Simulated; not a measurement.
Eu:
```yaml
crystal:
  lattice:
    - [3.79653, 0.00000, 0.00000]
    - [-1.89826, 3.28789, 0.00000]
    - [0.00000, 0.00000, 6.09851]
  atoms:
    - { symbol: Eu, position: [0.66667, 0.33333, 0.25000] }
    - { symbol: Eu, position: [0.33333, 0.66667, 0.75000] }
```

Relaxed with PBEsol. The run started spin-polarised and ended ferromagnetic.

Q: Which orbitals make up the states near the Fermi level at the PBEsol level (PAW)?

A: Within 0.5 eV of the Fermi level: Eu 4f 81 %, Eu 5d 17 %. Projections are on Löwdin-orthogonalised atomic valence shells; empty p or d shells of many metals are not among them.

Q: Tabulate the density of states.

A: States/eV per cell of 2 atoms, in 0.25 eV bins, energy from the Fermi level.

```
E (eV)  total  Eu 4f  Eu 5d  Eu 6s
------  -----  -----  -----  -----
-4.70    0.00   0.00   0.00   0.00
-4.45    0.04   0.00   0.00   0.04
-4.20    0.08   0.00   0.00   0.08
-3.95    0.12   0.00   0.00   0.10
-3.70    0.15   0.00   0.01   0.13
-3.45    0.20   0.00   0.02   0.17
-3.20    0.28   0.00   0.03   0.23
-2.95    0.36   0.00   0.06   0.28
-2.70    0.44   0.00   0.09   0.32
-2.45    0.54   0.00   0.15   0.36
-2.20    0.69   0.00   0.25   0.40
-1.95    1.03   0.01   0.52   0.45
-1.70    1.32   0.03   0.79   0.45
-1.45    1.34   0.05   0.83   0.40
-1.20    1.69   0.14   1.11   0.38
-0.95    2.30   0.44   1.46   0.34
-0.70    7.96   5.48   2.04   0.35
-0.45   47.76  45.53   1.79   0.31
-0.20    4.75   2.64   1.81   0.22
0.05     3.19   0.61   2.27   0.20
0.30     3.70   0.46   2.94   0.16
0.55     1.99   0.16   1.67   0.09
0.80     2.19   0.10   1.90   0.09
1.05     3.38   0.13   2.96   0.14
1.30     5.03   0.19   4.28   0.27
1.55     3.27   0.11   2.67   0.21
1.80     2.59   0.09   2.23   0.13
2.05     3.67   0.19   3.16   0.15
2.30     4.12   0.28   3.42   0.19
2.55     2.84   0.24   2.26   0.14
2.80     2.42   0.22   2.02   0.09
3.05     2.97   0.34   2.47   0.06
3.30     2.63   0.44   2.08   0.04
3.55     2.48   0.72   1.66   0.04
3.80     5.51   3.57   1.71   0.09
4.05    16.14  14.27   1.52   0.10
4.30    27.29  25.31   1.73   0.13
4.55     9.24   6.99   1.95   0.15
```

Space group P6_3/mmc. The workflow started from a Materials Project entry (that database holds measured and hypothetical structures alike); the Crystallography Open Database copy checked does not list it. It is not the phase usual at ambient conditions (space group No. 229). The PBEsol relaxation kept the symmetry of its start; whether a distortion lowers the energy is not shown. Magnetic state: ferromagnetic, chosen from 5 collinear starts compared on coarse meshes (ties went to the first, and starts can fall back to one state), not a proven ground state. The 4f shell is in the valence, and the state reached may lie above the lowest one. No Hubbard U is applied. Spin–orbit coupling is left out wherever it is not named.

Potentials: the later of the program's two PAW sets.
